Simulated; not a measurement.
**ScGeBi: what a change of scf.convergence.dr2_threshold does**

Computed with a plane-wave PAW code (scalar-relativistic, PAW set soft_2): PBE, no spin polarisation, 420 eV cutoff, k-mesh 10×10×10. These are the settings of the reference run.

Cell:

```
Bi Ge Sc
1.0
    -2.36081    2.36081    6.71402
     2.36081   -2.36081    6.71402
     2.36081    2.36081   -6.71402
Bi Ge Sc
2 2 2
Direct
  0.65523 0.65523 0.00000
  0.34477 0.34477 0.00000
  0.12257 0.12257 0.00000
  0.87743 0.87743 0.00000
  0.50000 0.00000 0.50000
  0.00000 0.50000 0.50000
```

The reference run of this cell is solved again as a single point with these keys changed:

| key | reference run | changed run |
| --- | --- | --- |
| scf.convergence.dr2_threshold | not typed | 1e-05 |

How far do the results move?



| quantity | reference run | changed run |
| --- | --- | --- |
| energy, changed less reference (meV an atom) | 0 | 0.0 |
| pressure (GPa) | 0.0 | 0.0 |
| largest force (eV/Å) | 0.01 | 0.01 |
| gap on the mesh (eV) | 0.00 | 0.00 |

It took 6 iterations from the trained starting density.

Caveats: a single point, atoms not relaxed again.

Cost: of two timed runs behind this (inputs of 6 atoms), the shorter took 4.9 s of wall time and the longer 44 s, on 8 threads of Arm Neoverse V2. Among them: PBE cell relaxation, 44 s. The hosts were shared, and the program was a development build.
